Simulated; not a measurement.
Input file for the program:

Input:
```yaml
crystal:
  lattice:
    - [6.1310564307, 0.0, 0.0]
    - [0.0, 6.1310564307, 0.0]
    - [0.0, 0.0, 6.1310564307]
  atoms:
    - { symbol: N, position: [0.0519079218, 0.0519079218, 0.0519079218] }
    - { symbol: N, position: [0.4480920782, 0.9480920782, 0.5519079218] }
    - { symbol: N, position: [0.5519079218, 0.4480920782, 0.9480920782] }
    - { symbol: N, position: [0.9480920782, 0.5519079218, 0.4480920782] }
    - { symbol: N, position: [0.9483403379, 0.9483403379, 0.9483403379] }
    - { symbol: N, position: [0.5516596621, 0.0516596621, 0.4483403379] }
    - { symbol: N, position: [0.4483403379, 0.5516596621, 0.0516596621] }
    - { symbol: N, position: [0.0516596621, 0.4483403379, 0.5516596621] }
kpoints:
  mp_grid: { grid: [5, 5, 5] }
basis: { xc_grid: 2 }
hamiltonian:
  xc: pbesol
  pseudopotentials: { kind: paw }
scf:
  occupations: { method: gaussian, width: 0.01 }
relax:
  f_tol: 0.01
  max_steps: 60
  cell: { stress_tol: 0.008 }
output: { eigenvalues: true }
```

Output (shortened):

```
Pseudopotential: N, paw, valence charge 5
Functional definition: PBEsol
Crystal: 8 atoms, lattice volume = 230.466 Å³
Basis set: ecut = 420 eV, 4457 PW (Γ), exchange–correlation on 90×90×90 points (8 copies of the dense FFT grid, shifted against one another)
Bands: 28, of which v1, the nominal top of the filled ones, is band 20 counted from 1 (19 counted from 0)
Symmetry: 12 space group operations
Space group: P213 (ITA 198), of the structure as read, at distance tolerance 6.1e-5 Å
k-points: 11 of 125 (time reversal used)
SCF iter   1: F=—  HF=-3027.856083 eV  |F-HF|=—  |Δ(HF+E_count)|=         —  Δρ=6.80e-3  dr2=1.01e-1  ethr=1.77e-3  ⟨swp⟩=5.4  Hψ=1386  notcnv=0
preconditioner: auto → Resta (q_TF=auto, 2.038 Å⁻¹)
SCF iter   2: F=—  HF=-3027.847288 eV  |F-HF|=—  |Δ(HF+E_count)|=   8.79e-3  Δρ=2.25e-3  dr2=1.14e-2  ethr=2.52e-4  ⟨swp⟩=3.0  Hψ=645  notcnv=0  defer=16
SCF iter   3: F=—  HF=-3027.853142 eV  |F-HF|=—  |Δ(HF+E_count)|=   5.85e-3  Δρ=6.70e-4  dr2=7.00e-4  ethr=2.85e-5  ⟨swp⟩=2.0  Hψ=540  notcnv=0  defer=16
SCF iter   4: F=—  HF=-3027.853526 eV  |F-HF|=—  |Δ(HF+E_count)|=   3.84e-4  Δρ=1.59e-4  dr2=5.65e-5  ethr=1.75e-6  ⟨swp⟩=2.0  Hψ=524  notcnv=0  defer=16
SCF iter   5: F=—  HF=-3027.853464 eV  |F-HF|=—  |Δ(HF+E_count)|=   6.22e-5  Δρ=1.36e-4  dr2=4.21e-5  ethr=1.41e-7  ⟨swp⟩=2.0  Hψ=512  notcnv=0  defer=16
SCF iter   6: F=—  HF=-3027.853458 eV  |F-HF|=—  |Δ(HF+E_count)|=   5.25e-6  Δρ=5.53e-5  dr2=6.91e-6  ethr=1.05e-7  ⟨swp⟩=1.7  Hψ=344  notcnv=0  defer=16
SCF iter   7: F=—  HF=-3027.853458 eV  |F-HF|=—  |Δ(HF+E_count)|=   7.95e-7  Δρ=1.26e-5  dr2=3.50e-7  ethr=1.73e-8  ⟨swp⟩=2.5  Hψ=456  notcnv=0  defer=16
SCF iter   8: F=-3027.853458 eV  HF=-3027.853458 eV  |F-HF|=2.93e-9  |Δ(HF+E_count)|=   3.93e-8  Δρ=1.80e-6  dr2=4.31e-9  ethr=2.50e-10  ⟨swp⟩=7.2  Hψ=1156  notcnv=0
SCF 1 converged in 8 iterations: F = -3027.853458 eV  dr2 = 4.31e-9
relax step   1: F+E_penalty+E_count = -3027.85345765 eV  Δ(F+E_penalty+E_count) = +0.000e0 eV  max|allowed force component| = 8.464e-3 eV/Å  Δτ_max = 0.0000 Å  P = -0.003 GPa  Ω = 230.466 Å³  (8 SCF iters, dr2 threshold 1.00e-7 eV, accepted)
Crystal: 8 atoms, lattice volume = 230.466 Å³
iter 1 solved again at ethr=1.15e-7 eV; its pass at ethr=3.10e-3 eV (dr2=4.58e-5 eV) is discarded
SCF iter   1: F=—  HF=-3027.853514 eV  |F-HF|=—  |Δ(HF+E_count)|=         —  Δρ=1.64e-6  dr2=3.52e-9  ethr=1.15e-7  ⟨swp⟩=3.1  Hψ=2278  notcnv=0
preconditioner: auto → Resta (q_TF=auto, 2.038 Å⁻¹)
SCF iter   2: F=—  HF=-3027.853458 eV  |F-HF|=—  |Δ(HF+E_count)|=   5.64e-5  Δρ=1.05e-6  dr2=1.45e-9  ethr=8.80e-12  ⟨swp⟩=2.9  Hψ=726  notcnv=0
SCF iter   3: F=—  HF=-3027.853458 eV  |F-HF|=—  |Δ(HF+E_count)|=  1.44e-10  Δρ=5.98e-7  dr2=2.41e-10  ethr=3.63e-12  ⟨swp⟩=2.0  Hψ=528  notcnv=0
SCF iter   4: F=—  HF=-3027.853458 eV  |F-HF|=—  |Δ(HF+E_count)|=  8.28e-11  Δρ=2.19e-7  dr2=8.35e-11  ethr=1.00e-12  ⟨swp⟩=3.0  Hψ=542  notcnv=0
SCF iter   5: F=—  HF=-3027.853458 eV  |F-HF|=—  |Δ(HF+E_count)|=  1.18e-11  Δρ=9.35e-8  dr2=8.98e-12  ethr=1.00e-12  ⟨swp⟩=1.0  Hψ=308  notcnv=0
SCF iter   6: F=-3027.853458 eV  HF=-3027.853458 eV  |F-HF|=9.09e-13  |Δ(HF+E_count)|=  9.09e-13  Δρ=1.80e-8  dr2=2.86e-13  ethr=1.00e-12  ⟨swp⟩=5.0  Hψ=1232  notcnv=0
SCF 2 converged in 6 iterations: F = -3027.853458 eV  dr2 = 2.86e-13
relax step   2: F+E_penalty+E_count = -3027.85345765 eV  Δ(F+E_penalty+E_count) = -2.539e-9 eV  max|allowed force component| = 8.491e-3 eV/Å  Δτ_max = 0.0000 Å  P = -0.003 GPa  Ω = 230.466 Å³  stress off target by 2.70e-3 GPa  SCF on the basis re-selected at …
basis re-selected at this cell: Δ(F+E_penalty+E_count) = -2.539e-9 eV, ΔP =  0.000 GPa vs the last step
the relaxation is at rest under the 12 symmetry operations that the run kept from its start: a minimum is not shown …
SCF converged after 6 iterations
Stability not checked: this state was not tested for a lower state beside it, because too few of the mixer's solves of this state at the end of the SCF gave a …
Free energy (F): -3027.853458 eV
Harris-Foulkes:  -3027.853458 eV  (|F-HF|=9.09e-13)
Internal energy: -3027.853458 eV  (E = F + TS)
E sigma→0 (E₀):  -3027.853458 eV
Fermi energy:    -2.788178 eV
--- Per-component energies (eV) ---
  E_band       = -461.456826
  E_kinetic    = 1000.164234
  E_local      = -3275.050678  (includes V_loc(G=0)·N_el)
  E_nonlocal   = 385.452365
  E_hartree    = 1079.539097
  E_xc         = -453.143060
  E_vxc        = -576.046339  (∫ρ·V_xc dr)
  E_paw        = -980.755566  (= ΣΔE_a)
  E_vpaw       = -155.055262  (= ΣTr[D̂ρ^β])
  E_aug_tail   = 0.000671  (compensation charges beyond the density's cutoff)
  E_ewald      = -784.285311
  E_core_change = 0.224791  (= ΣΔE_core)
  E_smearing   =  0.000000  (= −TS)
  E_closure    =  0.000000  (closes the sum)
  Σ components = -3027.853458   (vs F -3027.853458, Δ=0.00e0)
  [band-id]    e_kinetic+e_local+e_nonlocal+2·e_hartree+e_vxc+e_vpaw+e_augmentation_tail = -461.456816   (vs E_band -461.456826, Δ=9.95e-6)
--- Forces (eV/Å), atoms counted from 1 ---
  atom   1  N     -0.00849127    -0.00849127    -0.00849127
  atom   2  N      0.00849127     0.00849127    -0.00849127
  atom   3  N     -0.00849127     0.00849127     0.00849127
  atom   4  N      0.00849127    -0.00849127     0.00849127
  atom   5  N      0.00843791     0.00843791     0.00843791
  atom   6  N     -0.00843791    -0.00843791     0.00843791
  atom   7  N      0.00843791    -0.00843791    -0.00843791
  atom   8  N     -0.00843791     0.00843791    -0.00843791
  max |Σ_I F_I| component: 1.73e-18 eV/Å
--- Stress (GPa, compression-positive) ---
       -0.002701       0.000000       0.000000
        0.000000      -0.002701       0.000000
        0.000000       0.000000      -0.002701
  P = ⅓ Tr σ = -0.0027 GPa (-0.027 kbar)
--- Band table (eV; the first three rows and the last of 11) ---
  k-point 0: bands = ["-24.6745", "-24.6534", "-24.6534", "-24.6534", "-9.9845", "-9.9845", "-9.9845", "-9.9133", "-8.2429", "-8.2429", "-8.2429", "-8.1362", "-8.1362", "-8.0507", "-8.0507", "-8.0507", "-7.1471", "-6.6389", "-6.6389", "-6.6389", "1.0545", …
  k-point 1: bands = ["-24.6726", "-24.6555", "-24.6535", "-24.6535", "-9.9837", "-9.9835", "-9.9777", "-9.9201", "-8.2432", "-8.2355", "-8.2340", "-8.1491", "-8.1299", "-8.0819", "-8.0652", "-8.0607", "-7.0780", "-6.6742", "-6.6360", "-6.6360", "1.0985", …
  k-point 2: bands = ["-24.6673", "-24.6608", "-24.6535", "-24.6534", "-9.9820", "-9.9817", "-9.9597", "-9.9378", "-8.2368", "-8.2245", "-8.2127", "-8.1797", "-8.1176", "-8.1108", "-8.0984", "-8.0844", "-6.9262", "-6.7758", "-6.6310", "-6.6309", "1.1879", …
  k-point 10: bands = ["-24.6602", "-24.6582", "-24.6582", "-24.6581", "-9.9783", "-9.9781", "-9.9767", "-9.9714", "-8.2538", "-8.2371", "-8.2369", "-8.2350", "-8.0648", "-8.0648", "-8.0498", "-8.0498", "-6.7840", "-6.7417", "-6.7415", "-6.7392", "1.4082", …
--- Relaxed structure (1 steps of the walk, 1 accepted, 1 SCFs on fresh bases) ---
  F+E_penalty+E_count = -3027.85345765 eV   max|allowed force component| = 8.491e-3 eV/Å   (the final SCF, on the basis selected at the relaxed cell)
  cell:  # Å, volume = 230.4655 Å³
    - [6.1310564307, 0.0, 0.0]
    - [0.0, 6.1310564307, 0.0]
    - [0.0, 0.0, 6.1310564307]
  atoms:
    - { symbol: N, position: [0.05190792179999999, 0.05190792179999999, 0.05190792179999999] }
    - { symbol: N, position: [0.44809207819999997, 0.9480920781999999, 0.5519079218] }
    - { symbol: N, position: [0.5519079218, 0.44809207819999997, 0.9480920781999999] }
    - { symbol: N, position: [0.9480920781999999, 0.5519079218, 0.44809207819999997] }
    - { symbol: N, position: [0.9483403378999999, 0.9483403378999999, 0.9483403378999999] }
    - { symbol: N, position: [0.5516596620999998, 0.051659662099999996, 0.44834033789999994] }
    - { symbol: N, position: [0.44834033789999994, 0.5516596620999998, 0.051659662099999996] }
    - { symbol: N, position: [0.051659662099999996, 0.44834033789999994, 0.5516596620999998] }
```

Cost: roughly 11 core-seconds on shared cores.

Space group Pa-3 (α-N2). The cell was relaxed with PBEsol under the symmetry of its start. The substance is a gas or liquid at ambient conditions; this is its low-temperature solid. A crystal of weakly bound molecules computed without a dispersion correction: the cell and the soft elastic constants depend strongly on that. Point labels and valley counts follow the cell and symmetry of the run, lower than the named group.

Potentials: the later of the program's two PAW sets.

The program is a plane-wave DFT code.
